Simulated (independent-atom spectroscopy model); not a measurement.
## Ion backscattering of B₃Ru₂

Material: B₃Ru₂, density 8.319 g/cm³ (from a cell in the Crystallography Open Database). Calculated for a thin film: kinematic factor at the mean atomic weight, Rutherford cross section in the laboratory frame with L'Ecuyer screening, area = atoms × cross section. Energy loss, isotope splitting and nuclear resonances are left out, resolution is ideal, and atoms about as light as the ion give no peak.

Input settings:

```yaml
task: "rbs"
elements: ["B", "Ru"]
counts: [3, 2]
density: 8.319   # g/cm^3
ion: "H"
ion_energy: 0.1   # MeV
scattering_angle: 170   # deg
```

Conditions: 0.1 MeV ¹H ions, scattering angle 170°.

```csv
energy (keV),assignment,relative intensity,kinematic factor,cross section (b/sr)
69.0,B,2.1,0.6901,3.22
96.1,Ru,100.0,0.9612,235
```

Question: How do the shares of the listed intensity compare with the atomic fractions?

Answer: Ru: 98.0 % of the intensity, 40.0 % of the atoms; B: 2.0 % of the intensity, 60.0 % of the atoms. The Rutherford cross section grows roughly as Z².
